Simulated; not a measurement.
**Data sheet: SiC (DFT)**

SiC:
```
CELL_PARAMETERS angstrom
      2.61947     0.00000     0.00000
      0.00000     2.61947     0.00000
      0.00000     0.00000     2.61947
ATOMIC_POSITIONS crystal
  Si 0.00000 0.00000 0.00000
  C  0.50000 0.50000 0.50000
```

Space group Pm-3m (No. 221), CsCl type; conventional cell a = b = c = 2.6195 Å, α = β = γ = 90.00°.

Method: PBEsol (plane waves, PAW). Structure relaxed to zero pressure with the same functional. Other levels are named where they apply.

Cell and energy:

```json
{
 "volume_per_atom": "8.99 Å³",
 "density": "3.70 g/cm³",
 "Formation energy from the elements (no fitted shifts)": "1.74 eV/atom"
}
```

Electronic structure:

```json
{
  "electronic_character": "metallic (no gap)",
  "Density of states at the Fermi level": "0.41 states/eV per atom (mean over ±0.08 eV)"
}
```

Mechanics:

```json
{
 "Bulk modulus (Birch–Murnaghan fit)": "184 GPa",
 "Pressure derivative B′": "4.8",
 "Elastic constants (relaxed ions, GPa)": "C11 = 269, C12 = 142, C44 = -75.3",
 "mechanical_stability": "unstable (C has a negative eigenvalue)"
}
```

Phonons:

```json
{
 "zone_centre_stability": "unstable, softest mode 323i cm⁻¹"
}
```

A made-up cell: these elements were put on the sites of a structure type; neither database checked (COD, Materials Project) lists it. It is not the phase usual at ambient conditions (space group No. 186, 216). The PBEsol relaxation kept the symmetry of its start. As this level gives no gap, shear constants depend on the k-mesh and smearing (Fermi–Dirac, 0.1 eV here). As this level gives no gap, phonon frequencies hold no LO–TO term and depend on the k-mesh and smearing (Fermi–Dirac, 0.1 eV here). The references are the lowest solids computed at this level, not always the standard phases.

Potentials: the earlier of the program's two PAW sets. The files were generated under PBE; for other functionals the program regenerates the frozen cores, and for LDA and PBEsol the local potential too.
